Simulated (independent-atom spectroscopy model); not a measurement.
SiC: photoelectron survey

Material: SiC, density 3.21 g/cm³ (nominal value). Simulated survey. Each area is atoms × Dirac-Hartree-Slater cross section × dipole angular factor (unpolarised light) × TPP-2M mean free path, with flat transmission and tabulated elemental binding energies, so there are no chemical shifts. The TPP-2M gap parameter is 2.4 eV. At this photon energy non-dipole terms are ignored and TPP-2M is extrapolated. Listed are full shells bound by more than 14 eV, with kinetic energy above 150 eV and area above 1 % of the strongest (a doublet is listed only if both partners pass the cuts on binding and kinetic energy, and then whole if its stronger partner passes 1 %); Auger lines and the 2s levels of N, O and F are left out, and shallow levels are bands in real solids.

Conditions: photon energy 5414.7 eV, 90° between source and analyser.

```tsv
binding energy (eV)	assignment	relative intensity
99.2	Si 2p3/2	1.0
99.8	Si 2p1/2	0.53
149.7	Si 2s	8.4
284.2	C 1s	4.4
1839.0	Si 1s	100.0
```

Question: How do the shares of the listed intensity compare with the atomic fractions?

Answer: Si: 96.2 % of the intensity, 50.0 % of the atoms; C: 3.8 % of the intensity, 50.0 % of the atoms. Subshell cross sections and mean free paths differ from peak to peak.
